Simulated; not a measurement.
Input file for the program:

Input:
```yaml
crystal:
  lattice:
    - [4.9482791126, 0.0, 0.0]
    - [-2.4741395563, 4.2853354165, 0.0]
    - [0.0, 0.0, 5.4412733595]
  atoms:
    - { symbol: Si, position: [0.0, 0.470266996, 0.3333333333] }
    - { symbol: Si, position: [0.529733004, 0.529733004, 0.0] }
    - { symbol: Si, position: [0.470266996, 0.0, 0.6666666667] }
    - { symbol: O, position: [0.1453687828, 0.7328796948, 0.54797014] }
    - { symbol: O, position: [0.2671203052, 0.4124890881, 0.2146368066] }
    - { symbol: O, position: [0.5875109119, 0.8546312172, 0.8813034733] }
    - { symbol: O, position: [0.7328796948, 0.1453687828, 0.45202986] }
    - { symbol: O, position: [0.4124890881, 0.2671203052, 0.7853631934] }
    - { symbol: O, position: [0.8546312172, 0.5875109119, 0.1186965267] }
kpoints:
  mp_grid: { grid: [7, 7, 5] }
hamiltonian:
  xc: pbesol
  pseudopotentials: { paw: { folder: ./paw }, kind: paw }
scf:
  occupations: { method: fixed }
dielectric: { raman: true }
```

Output (shortened):

```
Pseudopotential: Si, paw, valence charge 4
Pseudopotential: O, paw, valence charge 6
Functional definition: PBEsol
Crystal: 9 atoms, lattice volume = 115.382 Å³
Basis set: ecut = 420 eV, 2221 PW (Γ), exchange–correlation on 72×72×96 points (8 copies of the dense FFT grid, shifted against one another)
Bands: 33, of which v1, the nominal top of the filled ones, is band 24 counted from 1 (23 counted from 0)
Symmetry: 6 space group operations
k-points: 123 of 245 (irreducible under 1 space group operation, time reversal used)
SCF iter   1: F=—  HF=-5244.196286 eV  |F-HF|=—  |Δ(HF+E_count)|=         —  Δρ=1.22e-1  dr2=1.55e1  ethr=3.10e-3  ⟨swp⟩=5.0  Hψ=17383  notcnv=0  defer=780
preconditioner: auto → Resta (q_TF=auto, 2.357 Å⁻¹)
SCF iter   2: F=—  HF=-5239.969705 eV  |F-HF|=—  |Δ(HF+E_count)|=    4.23e0  Δρ=4.28e-2  dr2=8.71e-1  ethr=3.10e-3  ⟨swp⟩=3.0  Hψ=9250  notcnv=0  defer=740
SCF iter   3: F=—  HF=-5239.876425 eV  |F-HF|=—  |Δ(HF+E_count)|=   9.33e-2  Δρ=2.06e-2  dr2=2.74e-1  ethr=1.81e-3  ⟨swp⟩=2.0  Hψ=4015  notcnv=0  defer=844
SCF iter   4: F=—  HF=-5239.871924 eV  |F-HF|=—  |Δ(HF+E_count)|=   4.50e-3  Δρ=1.52e-3  dr2=2.31e-3  ethr=5.71e-4  ⟨swp⟩=3.0  Hψ=6823  notcnv=0  defer=854
SCF iter   5: F=—  HF=-5239.876678 eV  |F-HF|=—  |Δ(HF+E_count)|=   4.75e-3  Δρ=2.98e-4  dr2=1.68e-4  ethr=4.82e-6  ⟨swp⟩=3.0  Hψ=6935  notcnv=0  defer=860
SCF iter   6: F=—  HF=-5239.876966 eV  |F-HF|=—  |Δ(HF+E_count)|=   2.89e-4  Δρ=8.67e-5  dr2=1.36e-5  ethr=3.49e-7  ⟨swp⟩=2.0  Hψ=6182  notcnv=0  defer=860
SCF iter   7: F=—  HF=-5239.876989 eV  |F-HF|=—  |Δ(HF+E_count)|=   2.23e-5  Δρ=1.54e-5  dr2=3.21e-7  ethr=2.84e-8  ⟨swp⟩=2.0  Hψ=6869  notcnv=0  defer=824
SCF iter   8: F=—  HF=-5239.876989 eV  |F-HF|=—  |Δ(HF+E_count)|=   4.81e-7  Δρ=2.74e-6  dr2=9.47e-9  ethr=6.69e-10  ⟨swp⟩=2.0  Hψ=6903  notcnv=0  defer=396
SCF iter  10: F=-5239.876989 eV  HF=-5239.876989 eV  |F-HF|=9.09e-12  |Δ(HF+E_count)|=  2.38e-10  Δρ=5.69e-8  dr2=4.56e-12  ethr=1.00e-12  ⟨swp⟩=14.0  Hψ=20167  notcnv=0
SCF 1 converged in 10 iterations: F = -5239.876989 eV  dr2 = 4.56e-12
NSCF: frozen V_eff on 9 k-points
DFPT response loops at Γ: preconditioner auto → none (the input reference at scf.mixing.eps_inf says where Resta's filter doesn't serve); β = 0.50 …
── the response to a field inside a basis, on 8×8×6 k-points: an SCF that follows is theirs, and a resumed run solves both again ──
Crystal: 9 atoms, lattice volume = 115.382 Å³
Bands: 25, of which v1, the nominal top of the filled ones, is band 24 counted from 1 (23 counted from 0)
k-points: 108 of 384 (irreducible under 2 space group operations, time reversal used)
SCF iter   1: F=—  HF=-5239.841683 eV  |F-HF|=—  |Δ(HF+E_count)|=         —  Δρ=2.82e-4  dr2=2.33e-5  ethr=1.00e-1
preconditioner: auto → Resta (q_TF=auto, 2.357 Å⁻¹)
SCF iter   2: F=—  HF=-5239.841689 eV  |F-HF|=—  |Δ(HF+E_count)|=   6.20e-6  Δρ=1.19e-4  dr2=5.75e-6  ethr=4.85e-8
SCF iter   3: F=—  HF=-5239.841692 eV  |F-HF|=—  |Δ(HF+E_count)|=   3.47e-6  Δρ=4.34e-5  dr2=6.41e-7  ethr=1.20e-8
SCF iter   4: F=—  HF=-5239.841693 eV  |F-HF|=—  |Δ(HF+E_count)|=   3.79e-7  Δρ=3.54e-6  dr2=1.59e-8  ethr=1.34e-9
SCF iter   5: F=—  HF=-5239.841693 eV  |F-HF|=—  |Δ(HF+E_count)|=   1.04e-8  Δρ=5.13e-7  dr2=3.87e-10  ethr=3.31e-11
SCF iter   6: F=-5239.841693 eV  HF=-5239.841693 eV  |F-HF|=6.91e-11  |Δ(HF+E_count)|=  9.95e-10  Δρ=1.00e-7  dr2=1.29e-11  ethr=1.00e-12
SCF 1 converged in 6 iterations: F = -5239.841693 eV  dr2 = 1.29e-11
DFPT response loops at Γ: mixed as the last ones told, above
DFPT response loops at Γ: mixed as the last ones told, above
DFPT response loops at Γ: mixed as the last ones told, above
SCF converged after 10 iterations
Free energy (F): -5239.876989 eV
Harris-Foulkes:  -5239.876989 eV  (|F-HF|=9.09e-12)
Internal energy: -5239.876989 eV  (E = F + TS)
E sigma→0 (E₀):  -5239.876989 eV
Fermi energy:    2.240208 eV
--- Per-component energies (eV) ---
  E_band       = -216.759093
  E_kinetic    = 1161.506403
  E_local      = -2937.115205  (includes V_loc(G=0)·N_el)
  E_nonlocal   = 382.532241
  E_hartree    = 1070.607763
  E_xc         = -594.901756
  E_vxc        = -691.576408  (∫ρ·V_xc dr)
  E_paw        = -2441.937867  (= ΣΔE_a)
  E_vpaw       = -273.326689  (= ΣTr[D̂ρ^β])
  E_aug_tail   = 0.005016  (compensation charges beyond the density's cutoff)
  E_ewald      = -1880.879995
  E_core_change = 0.306410  (= ΣΔE_core)
  E_smearing   =  0.000000  (= −TS)
  E_closure    =  0.000000  (closes the sum)
  Σ components = -5239.876989   (vs F -5239.876989, Δ=0.00e0)
  [band-id]    e_kinetic+e_local+e_nonlocal+2·e_hartree+e_vxc+e_vpaw+e_augmentation_tail = -216.759115   (vs E_band -216.759093, Δ=-2.24e-5)
--- Band table (eV; the first three rows and the last of 123) ---
  k-point 0: bands = ["-17.0018", "-15.4918", "-15.4918", "-14.8489", "-14.8301", "-14.8301", "-5.9546", "-5.9546", "-3.1278", "-3.1227", "-2.9262", "-2.9262", "-0.6487", "-0.6487", "-0.4314", "-0.1826", "0.7964", "0.7964", "0.8142", "1.2454", "1.2454", …
  k-point 1: bands = ["-16.9245", "-15.9325", "-15.1149", "-14.8485", "-14.8390", "-14.8198", "-6.6216", "-5.1321", "-3.2860", "-3.1770", "-3.1590", "-2.6140", "-0.7415", "-0.4518", "-0.3778", "-0.0521", "0.6005", "0.7201", "0.7862", "0.8766", "1.2193", …
  k-point 2: bands = ["-16.7010", "-16.3562", "-14.8927", "-14.8473", "-14.8446", "-14.8127", "-6.9978", "-4.3151", "-3.6660", "-3.3041", "-3.2840", "-2.3690", "-0.5949", "-0.3476", "-0.3325", "0.1598", "0.3583", "0.4290", "0.5644", "0.7530", "1.0645", …
  k-point 122: bands = ["-16.5855", "-15.9800", "-15.4533", "-14.9033", "-14.8803", "-14.8464", "-6.1290", "-5.0509", "-3.8341", "-3.1237", "-2.8388", "-2.4826", "-0.8804", "-0.5672", "-0.3853", "-0.0719", "0.2698", "0.6047", "0.8504", "1.0468", "1.2411", …
--- Dielectric response (ions clamped): 2 representative field directions + reference, on 123 of 245 k-points (Σ response iterations 17) ---
  ε∞ (high-frequency dielectric tensor):
        2.487095     0.000000     0.000000
        0.000000     2.487095     0.000000
        0.000000     0.000000     2.519772
  Born effective charges Z* (e; rows j = field, columns β = displacement):
    site 0:
         3.50627    0.29405    0.27082
         0.29405    3.16673    0.15636
        -0.23294   -0.13449    3.45548
    site 1:
         3.50627   -0.29405   -0.27082
        -0.29405    3.16673    0.15636
         0.23294   -0.13449    3.45548
    site 2:
         2.99697    0.00000    0.00000
         0.00000    3.67604   -0.31272
         0.00000    0.26898    3.45548
    site 3:
        -1.30949   -0.53541   -0.35262
        -0.48332   -2.02701   -0.74271
        -0.29197   -0.78235   -1.72774
    site 4:
        -2.28875   -0.08206    0.81951
        -0.02997   -1.04775    0.06598
         0.82353    0.13832   -1.72774
    site 5:
        -1.40651    0.53933   -0.46690
         0.59142   -1.92999    0.67673
        -0.53155    0.64403   -1.72774
    site 6:
        -1.40651   -0.53933    0.46690
        -0.59142   -1.92999    0.67673
         0.53155    0.64403   -1.72774
    site 7:
        -1.30949    0.53541    0.35262
         0.48332   -2.02701   -0.74271
         0.29197   -0.78235   -1.72774
    site 8:
        -2.28875    0.08206   -0.81951
         0.02997   -1.04775    0.06598
        -0.82353    0.13832   -1.72774
  Z* charge neutrality: 1.984e-5 e pre-enforcement
  k-mesh period / interband length: 27.2 Å / 0.99 Å = 27.61 at k = (0.0000, 0.0000, 0.0000), direct gap 6.033 eV — 14 or more, which is no proof of convergence
  Raman tensors (in the event stream and the table raman_tensors.tsv) …
```

Cost: roughly 13 core-minutes on shared cores.

Space group P3_221. The cell was relaxed with PBEsol under the symmetry of its start.

Potentials: the earlier of the program's two PAW sets. The files were generated under PBE; for other functionals the program regenerates the frozen cores, and for LDA and PBEsol the local potential too.

The program is a plane-wave DFT code.
